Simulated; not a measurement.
## Property card for two-dimensional C$_{3}$H

C₃H:
```yaml
crystal:
  lattice:
    - [2.51585, 0.00000, 0.00000]
    - [-1.25792, 2.17879, 0.00000]
    - [0.00000, 0.00000, 40.00000]
  atoms:
    - { symbol: C, position: [0.00000, 0.00000, 0.44278] }
    - { symbol: C, position: [0.33333, 0.66667, 0.45494] }
    - { symbol: C, position: [0.33333, 0.66667, 0.49361] }
    - { symbol: C, position: [0.66667, 0.33333, 0.50639] }
    - { symbol: C, position: [0.66667, 0.33333, 0.54506] }
    - { symbol: C, position: [0.00000, 0.00000, 0.55722] }
    - { symbol: H, position: [0.00000, 0.00000, 0.41522] }
    - { symbol: H, position: [0.00000, 0.00000, 0.58478] }
```
Free-standing layer in the xy plane with vacuum along z and no interaction between images.

Method: r²SCAN+D4 (plane waves, PAW). Lattice and atoms are relaxed at this level; other levels are named.

### Structure

| Quantity | Value |
|---|---|
| In-plane lattice | a = 2.516 Å |
| Distance between the outermost nuclei | 6.78 Å |

### Electronic structure

| Property | Value |
|---|---|
| Band gap | 3.29 eV (direct) |
| Valence-band maximum | at Γ |
| Conduction-band minimum | at Γ |
| Ionisation potential (Kohn–Sham) | 3.85 eV |
| Electron affinity (Kohn–Sham) | 0.56 eV |
| Electron effective mass, in the valley at Γ | 1.1 mₑ |
| Hole effective mass, in the valley at Γ | band 1: 0.77 mₑ; band 2: 0.26 mₑ |
| HSE06 gap on the r²SCAN+D4 cell | 3.61 eV |
| HSE06 ionisation potential | 4.32 eV |

Space group P-3m1 (diamond (111) sheet of 3 bilayers). The layer was typed in or built on a layer type; whether it exists free-standing was not checked. The r²SCAN+D4 relaxation kept the symmetry of its start; whether a distortion lowers the energy is not shown.

Potentials: the later of the program's two PAW sets.
